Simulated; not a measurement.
CrO2 (rutile), relaxed and computed with several functionals (plane waves, PAW).

```
functional  a (Å)  c (Å)  V (Å³/atom)  ΔH_f (eV/atom)                               spin order and moments (μB)
----------  -----  -----  -----------  --------------  --------------------------------------------------------
r²SCAN      4.404  2.912         9.41           -2.16  ferromagnetic; net 0.67 per atom; largest site about 2.2
PBEsol      4.392  2.888         9.29           -1.93  ferromagnetic; net 0.67 per atom; largest site about 2.1
PBE             …      …            …               …                                                         …
```

Task: Some entries are withheld; supply them.

Result: 
- PBE, a (Å): 4.444
- PBE, c (Å): 2.922
- PBE, V (Å³/atom): 9.62
- PBE, ΔH_f (eV/atom): -1.89
- PBE, spin order and moments (μB): ferromagnetic; net 0.67 per atom; largest site about 2.1

Spin orders computed, not proven ground states: CrO2, rutile with r²SCAN ferromagnetic; CrO2, rutile with PBEsol ferromagnetic; CrO2, rutile with PBE ferromagnetic. All cells were relaxed under the symmetry of their starts (and spin orders); stability against distortions was not tested throughout. No Hubbard U is applied.

Potentials: the later of the program's two PAW sets.

The program is a plane-wave DFT code.

Formation energies count from the lowest solids of the elements computed at the same level, not from gases.
